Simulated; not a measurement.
VN (rock salt)

```xyz
2
Lattice="0.0000 2.0514 2.0514 2.0514 0.0000 2.0514 2.0514 2.0514 0.0000" Properties=species:S:1:pos:R:3 pbc="T T T"
N      0.0000     0.0000     0.0000
V      2.0514     2.0514     2.0514
```

Two coordinates are scanned: the volume, and the ratio of the stretch along z (the conventional c axis) to the stretch across it. Atoms keep their fractional coordinates.

All values below come from r2SCAN (plane waves to 500 eV, PAW, scalar-relativistic). k mesh 19×19×19 (Γ-centred), Fermi-Dirac smearing 0.05 eV. Compression counts positive. The magnetisation changes by over a third across the map, so nothing is fitted. With partly filled bands, the response to shear is sensitive to the k mesh, so small differences along c/a are uncertain. Relaxed VN ends ferromagnetic. VN was relaxed with its symmetry unable to fall. Other magnetic orders were not checked, so this need not be the ground state.

Predict the σzz − σxx (GPa) at all points of the grid V/V₀ = 0.920, 0.947, 0.973, 1.000, 1.027, 1.053, 1.080 by (c/a)/(c/a)₀ = 0.880, 0.920, 0.960, 1.000, 1.040, 1.080, 1.120.

σzz − σxx (GPa), with V/V₀ across and (c/a)/(c/a)₀ down:

```
(c/a)/(c/a)₀ \ V/V₀  0.920  0.947  0.973  1.000  1.027  1.053  1.080
-------------------  -----  -----  -----  -----  -----  -----  -----
0.880                109.3   90.6   77.1   66.2   57.1   49.0   41.8
0.920                 69.6   61.2   44.8   32.9   25.8   20.8   16.7
0.960                 31.7   27.7   24.2   16.7    9.7    3.1    0.0
1.000                  0.0    0.0    0.0    0.0    0.0    0.0    0.0
1.040                -26.3  -22.8  -19.8  -16.7  -12.7   -9.7   -7.1
1.080                -50.5  -43.8  -37.8  -30.7  -25.3  -20.0  -15.6
1.120                -70.2  -60.7  -52.3  -43.6  -35.8  -29.7  -24.2
```

(A scan under strain: stresses follow from slopes of the energy per volume, elastic moduli from its curvatures.)
